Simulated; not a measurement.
## AcAs (zincblende structure), explained

Computed with an electronic-structure code (plane waves, PAW, 600 eV cutoff): PBEsol, scalar-relativistic, no spin polarisation, 6×6×6 k-mesh, Gaussian smearing of 0.05 eV; PAW files: the program's generated set soft_2.

This is a trial structure made by placing the elements on a prototype's sites, so it needn't be the stable form.

The relaxed structure (symmetry read at 0.01 Å). Symmetry: F-43m, No. 216, cubic system. The conventional cell has a = 6.958 Å, b = 6.958 Å, c = 6.958 Å, α = 90.00°, β = 90.00°, γ = 90.00°. Around Ac (site symmetry -43m) lie 4 As at 3.01 Å. As (site symmetry -43m) is surrounded by 4 Ac at 3.01 Å. (Neighbours are counted to 15 % beyond the shortest distance.)

Results at this level of theory:

* Volume: 42.11 Å³/atom
* Band gap: 0.99 eV
* Smallest direct gap: 1.37 eV
* f electrons (orthogonalised atomic orbitals): Ac 0.35
* Formation energy from the elements (0 K, uncorrected): -0.93 eV/atom
* Bulk modulus (Birch–Murnaghan): 41 GPa
* Pressure derivative B0′: 3.9
* Shear modulus (Hill): 2.9 GPa
* Young's modulus: 8.5 GPa
* Poisson's ratio: 0.47
* Elastically stable: barely (least eigenvalue 1.9 GPa), so the shear moduli are uncertain

Q: Should it be a metal or an insulator?

A: Formal charges Ac³⁺, As³⁻ balance and leave closed shells on every ion, so a band insulator is expected, and the gap is 0.99 eV.

It is indirect: 0.99 eV, against 1.37 eV for the smallest direct gap. Within 0.6 eV of the edges the projected states are 70 % As 4p at the top of the valence band and 81 % Ac 6d at the bottom of the conduction band. The valence edge mixes anion p with metal states, so the bond is partly covalent and the gap isn't a plain transfer from As to Ac.

Q: How stiff is it, in energy terms?

A: B0·V0 = 41.0 GPa × 42.16 Å³ = 10.79 eV/atom sets the scale: near the minimum ΔE ≈ ½ B0 V0 x², with x = V/V0 − 1, and a pressure of 0.4 GPa squeezes the volume by about 1 %. At the ends of the curve: x = −4.1 % predicts 9.2 meV/atom and the run gives 9.8; x = +3.9 % predicts 8.1 meV/atom and the run gives 7.6. Compression costs more and expansion less than the parabola says, since the crystal stiffens as it shrinks; B0′ measures that.

Q: Which Debye temperature follows from the elastic moduli?

A: K = 41 GPa and G = 2.9 GPa (Hill). With a density of 5.953 g/cm³ (mean mass 151.0 u, 42.11 Å³/atom), K = 41.2 and G = 2.92 GPa from the unrounded constants, v_l = √((K + 4G/3)/ρ) = 2750 m/s and v_t = √(G/ρ) = 700 m/s. The mean [(1/v_l³ + 2/v_t³)/3]^(−1/3) is 800 m/s, and θ_D = (ħ/k_B)(6π²/V)^(1/3) v_m ≈ 68 K, with V the volume an atom.

Kohn–Sham gaps of semilocal functionals lie under measured ones, often by a third or more. These numbers lack spin–orbit coupling.

Wall times with 2 atoms in the input, where recorded: PBEsol single point (5 runs), 3 to 17 s each; PBEsol elastic-constant run, 57 s. They ran on 4 threads (processor not recorded). Launch command: `dft run input.yaml --threads 4 --pin off --max-ram 4096MiB --backend cpu --events-out ev --progress --plain --runs-dir out`. Each time covers all that its run computed. The program was a development build.
